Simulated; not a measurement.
**Relaxing AlGa$_{5}$Ni$_{4}$**

These are results of DFT PBEsol, scalar-relativistic, plane waves, PAW, not measurements. Run with 420 eV cutoff, 10×8×6 k-mesh, Gaussian smearing of 0.10 eV, no spin polarisation.

What was changed: 5 of 6 Al sites taken by Ga, cell and atoms relaxed.

Command:

```bash
dft run input.yaml --threads 2 --pin off --max-ram 5120MiB --backend cpu --events-out ev --progress --plain --runs-dir out
```

Input:

```yaml
crystal:
  lattice:
    - [-2.0041917638, 3.4713619631, 0.0]
    - [0.0, 0.0, 4.8496706166]
    - [6.0125752915, 3.471361963, 0.0]
  atoms:
    - { symbol: Ga, position: [1.0, 0.0, 0.0] }
    - { symbol: Ga, position: [0.5, 0.0, 0.5] }
    - { symbol: Ga, position: [0.5, 0.6414345446, 0.1666666667] }
    - { symbol: Ga, position: [1.0, 0.6414345446, 0.6666666667] }
    - { symbol: Ga, position: [1.0, 0.3585654554, 0.3333333333] }
    - { symbol: Al, position: [0.5, 0.3585654554, 0.8333333333] }
    - { symbol: Ni, position: [0.5, 0.1422587779, 0.1666666667] }
    - { symbol: Ni, position: [1.0, 0.1422587779, 0.6666666667] }
    - { symbol: Ni, position: [1.0, 0.8577412221, 0.3333333333] }
    - { symbol: Ni, position: [0.5, 0.8577412221, 0.8333333333] }
basis:
  ecutwfc: 420
kpoints:
  mp_grid: { grid: [10, 8, 6] }
hamiltonian:
  xc: pbesol
scf:
  occupations: { method: gaussian, width: 0.1 }
output:
  forces: true
  stress: true
  eigenvalues: true
relax:
  adjacent_minimum: "off"
  f_tol: 0.015
  max_steps: 60
  cell: { stress_tol: 0.15 }
```

F is the free energy. Steps run on the plane waves of an earlier cell, but the last one, and at times one on the way, on a freshly chosen basis, so a repeated geometry can differ a little in energy.

Steps:

```tsv
step	F − F(1) (eV)	largest force component (eV/Å)	V (Å³/atom)	P (GPa)
1	0.0000	0.113	13.496	-0.11
2	-0.0030	0.050	13.488	-0.04
3	-0.0044	0.011	13.482	0.01
4	-0.0044	0.011	13.482	0.00
```

Relaxed structure:

```xyz
10
Lattice="-2.0017 3.4670 0.0000 0.0001 0.0000 4.8561 6.0058 3.4674 0.0001" Properties=species:S:1:pos:R:3 pbc="T T T"
Ga   -2.0066    3.4641    0.0136
Ga    2.0072    3.4702   -0.0036
Ga   -0.0078    2.3068    3.1146
Ga    2.0109    5.7836    3.1109
Ga   -0.0005    4.6223    1.7538
Al    4.0040    4.6230    1.7212
Ni   -0.0028    2.3097    0.6940
Ni    2.0049    5.7802    0.6966
Ni    0.0012    4.6233    4.1763
Ni    4.0031    4.6225    4.1476
```

It takes space group Pm (No. 6, monoclinic). The conventional cell has a = 4.856 Å, b = 4.003 Å, c = 6.935 Å, α = 90.00°, β = 90.00°, γ = 90.00°. Ga (site symmetry m) has 6 Ni at 2.40 to 2.42 Å as nearest neighbours. Around Ga (site symmetry m) lie 6 Ni at 2.41 to 2.42 Å. Ga (site symmetry m) is surrounded by 5 Ni at 2.42 to 2.55 Å and 2 Ga at 2.69 Å and 1 Al at 2.69 Å. Ga (site symmetry m) has 5 Ni at 2.41 to 2.55 Å and 1 Ga at 2.69 Å and 2 Al at 2.69 Å as nearest neighbours. Ga (site symmetry m) is surrounded by 5 Ni at 2.42 to 2.55 Å and 3 Ga at 2.69 Å. Al (site symmetry m) is surrounded by 5 Ni at 2.43 to 2.53 Å and 3 Ga at 2.69 Å. Ni (site symmetry m) has 7 Ga at 2.41 to 2.54 Å and 1 Al at 2.53 Å and 3 Ni at 2.69 to 2.70 Å as nearest neighbours. Ni (site symmetry m) is surrounded by 6 Ga at 2.40 to 2.55 Å and 2 Al at 2.53 Å and 3 Ni at 2.69 to 2.70 Å.

The run converged. It took 15 min on 2 threads of Arm Neoverse N1, with other jobs on the host, peak memory 1.4 GiB.